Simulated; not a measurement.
HfS₃:
```yaml
crystal:
  lattice:
    - [5.15410, 0.00000, 0.00000]
    - [0.00000, 3.61869, 0.00000]
    - [-0.91020, 0.00000, 9.86201]
  atoms:
    - { symbol: Hf, position: [0.27478, 0.75000, 0.64034] }
    - { symbol: Hf, position: [0.72522, 0.25000, 0.35966] }
    - { symbol: S, position: [0.90100, 0.75000, 0.20181] }
    - { symbol: S, position: [0.09900, 0.25000, 0.79819] }
    - { symbol: S, position: [0.24150, 0.25000, 0.45160] }
    - { symbol: S, position: [0.75850, 0.75000, 0.54840] }
    - { symbol: S, position: [0.50569, 0.25000, 0.79874] }
    - { symbol: S, position: [0.49431, 0.75000, 0.20126] }
```

This is the PBE-relaxed structure. Cartesian axes are those of the cell as given.

**Question.** All from DFT-PBE with PAW potentials, unless another level is named. Give the smallest direct gap on the standard path.

**Answer.** 1.16 eV.

**Question.** Predict the band gap.

**Answer.** 1.12 eV (indirect).

**Question.** What about the formation energy from the elements (no fitted shifts)?

**Answer.** -1192 meV/atom.

**Question.** Predict the valence-band maximum.

**Answer.** at Γ.

**Question.** Predict the conduction-band minimum.

**Answer.** at B (k = 0.000, 0.000, 0.500 in fractions of the reciprocal vectors).

Space group P2_1/m. The first step of the workflow began from a Materials Project structure, measured or hypothetical; the Crystallography Open Database copy checked does not list it. Its standing as an ambient phase is unchecked. Symmetry was held in the PBE relaxation; its stability against distortions is not shown here. No spin polarisation was allowed. A crystal of weakly bound layers computed without a dispersion correction: the cell and the soft elastic constants depend strongly on that. The references are the lowest solids computed at this level, not always the standard phases. Scalar-relativistic: spin–orbit coupling is off unless named, which matters more the heavier the elements.

Potentials: the later of the program's two PAW sets.
